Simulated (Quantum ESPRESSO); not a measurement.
```
CELL_PARAMETERS angstrom
      0.00000     5.51381     5.35003
      5.51381     0.00000     5.35003
      5.51381     5.51381     0.00000
ATOMIC_POSITIONS crystal
  Li 0.00000 0.50000 0.00000
  Li 0.50000 0.00000 0.00000
  Li 0.50000 0.00000 0.50000
  Li 0.00000 0.50000 0.50000
  Li 0.00000 0.00000 0.50000
  Li 0.50000 0.50000 0.00000
  Mg 0.00000 0.00000 0.00000
  Br 0.25000 0.25000 0.25000
  Br 0.75000 0.75000 0.75000
  Br 0.24321 0.75679 0.24321
  Br 0.75679 0.24321 0.75679
  Br 0.24321 0.75679 0.75679
  Br 0.75679 0.24321 0.24321
  Br 0.24849 0.24849 0.75151
  Br 0.75151 0.75151 0.24849
```
The cell was made here from a computed Materials Project entry: strained by -2 % along the cube axis and by +1 % across it, atoms relaxed (PBE without dispersion, pw.x of a modified build of Quantum ESPRESSO, symmetry kept). The parent is Li6MgBr8 in Fm-3m; whether this form has been observed was not checked. Stability against distortions was not tested.

A lattice sum over point charges, one formal value an element (Li +1, Mg +2, Br -1), with no Sternheimer factor, costs far less than a self-consistent run. Taken along the main axis of each site's self-consistent tensor, it gives:

```csv
site,"V along that axis, point charges (a.u.)"
Mg (atom 7),-0.001
"Br1 (atoms 8, 9)",0.003
"Br2 (atoms 10, 11, 12, 13)",0.001
"Br3 (atoms 14, 15)",0.003
```

Q: How do the values of PBE PAW (JTH datasets; density from pw.x of Quantum ESPRESSO, gradients reconstructed from it by a script) compare?

A: 
| site | Vzz, PAW (a.u.) | PAW over point charges |
|---|---|---|
| Mg | -0.021 | – |
| Br1 | 0.044 | – |
| Br2 | 0.133 | – |
| Br3 | 0.147 | 46 |
  Cores are frozen. Against all-electron runs on small test molecules, this scheme's |Vzz| missed by −5 % on Br. Mg had no test against all-electron runs.
